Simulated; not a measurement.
ZnGeO$_{3}$:
Space group R-3, hexagonal axes (No. 148); a = b = 4.966 Å, c = 13.852 Å, α = β = 90.00°, γ = 120.00°

| atom | site | symmetry | x | y | z |
|---|---|---|---|---|---|
| Zn | 6c | 3. | 0.0000 | 0.0000 | 0.3674 |
| Ge | 6c | 3. | 0.0000 | 0.0000 | 0.1563 |
| O | 18f | 1 | 0.3183 | 0.0282 | 0.2429 |
(The calculation used a cell of 10 atoms; values per cell refer to that cell.)

Relaxed at zero pressure with plane-wave PAW r²SCAN.

### Question
The volume is raised by 6 % and shape and atoms relax at that volume. What pressure results, and how do the axes share the change?

### Answer
-9.2 GPa; a 1.4 %, b 1.4 %, c 3.0 %; the energy rises by 18 meV/atom.

### Question
The gap sampled on the k-mesh is 3.21 eV before. And after?

### Answer
2.77 eV.

### Question
Give the new structure.

### Answer

Space group R-3, hexagonal axes (No. 148); a = b = 5.038 Å, c = 14.270 Å, α = β = 90.00°, γ = 120.00°

| atom | site | symmetry | x | y | z |
|---|---|---|---|---|---|
| Zn | 6c | 3. | 0.0000 | 0.0000 | 0.3715 |
| Ge | 6c | 3. | 0.0000 | 0.0000 | 0.1581 |
| O | 18f | 1 | 0.3197 | 0.0291 | 0.2412 |

The phase is kept; no other phase was compared at this pressure.

The workflow started from a Materials Project entry (that database holds measured and hypothetical structures alike); the Crystallography Open Database copy checked does not list it. Its standing as an ambient phase is unchecked. The cell was relaxed with r²SCAN under the symmetry of its start; its stability against distortions is not shown here. Spin–orbit coupling is left out wherever it is not named.

Potentials: the later of the program's two PAW sets.
